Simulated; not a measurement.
Level: r2SCAN, no spin polarisation; 500 eV; 3×4×6 Γ-centred mesh; gaussian occupations (width 0.0618 eV); the program, fixed geometry.

Computed maps in the lattice plane spanned by a (left to right, 9.01 Å, 26 points from zero) and b (bottom to top, 7.68 Å, 23 points from zero), 90° apart, at height 0.250 along c. The fields are smooth PAW ones with compensation charges, not the true ones near nuclei.

Valence density. Digits on a logarithmic scale: 0 up to 0.03 e/Å³, each further digit a factor of 1.6, 9 from 1.3 e/Å³ up:
```
78886421111224688668753235
88888632233444578888742246
86388643357765567887532247
87688643479996445555321247
88887543599997433332110246
67776433599997421111111134
45543212479985310001222223
22221101246654210012445432
11000000123432100124677653
20000000123433100246888864
31000001245554311257877875
32111012467876421357854886
43322113578888642257887886
45554224688678742246888875
57986434688468742134677654
79998534688888642112444444
79999533568887531001122224
69998522356665422111000123
47886311123433223333100012
34543200011111245665320002
23332100000002467887531001
34443200000013578888742012
56765310000113688568752124
```

ELF. Ten even steps from '0' (0.00) to '9' (0.91):
```
99999720000014895007982038
94169840001113799569971059
70019951011111489999850169
80049951110001157888610169
98799940100001113443100048
89999720100001100000000015
47776310110011100000122001
01221000011111000003677520
00000000000000000037899872
10000000023321000168988996
40000000268886200279700698
51000001689999710289600398
41100003899789840189810798
11111015893008960069998996
11011016991007961038999872
10001115997249861003677531
10000103899999730000111111
10001101688887300000000001
11111000135541002553100000
01110000000000147887510000
01111000000000589999840000
36664100000003798449971001
89998400000004894006982005
```

**Question.** The cell is ZnBr₂. Which atoms lie within 0.2 Å of this plane, and where (fractions of a and b)?

**Answer.** Zn at (0.09, 0.27), Zn at (0.41, 0.77), Br at (0.07, 0.86), Br at (0.43, 0.36), Br at (0.83, 0.48), Br at (0.67, 0.98). The whole cell:
```
Zn Br
1.0
     9.00602    0.00000    0.00000
     0.00000    7.67596    0.00000
     0.00000    0.00000    4.53536
Zn Br
4 8
Cartesian
  0.7835 2.0341 1.1338
  8.2225 5.6418 3.4015
  5.2865 1.8038 3.4015
  3.7195 5.8721 1.1338
  0.6304 6.6013 1.1338
  8.3756 1.0746 3.4015
  5.1334 4.9126 3.4015
  3.8726 2.7633 1.1338
  7.4750 3.6845 1.1338
  1.5310 3.9915 3.4015
  2.9720 0.1535 3.4015
  6.0340 7.5224 1.1338
```

Origin: a known structure type with other elements, at an estimated volume, so it need not be a known compound.

Run time: the run behind this (12 atoms in its input) took 3.8 min of wall time on one thread (processor not recorded). The program was a development build.
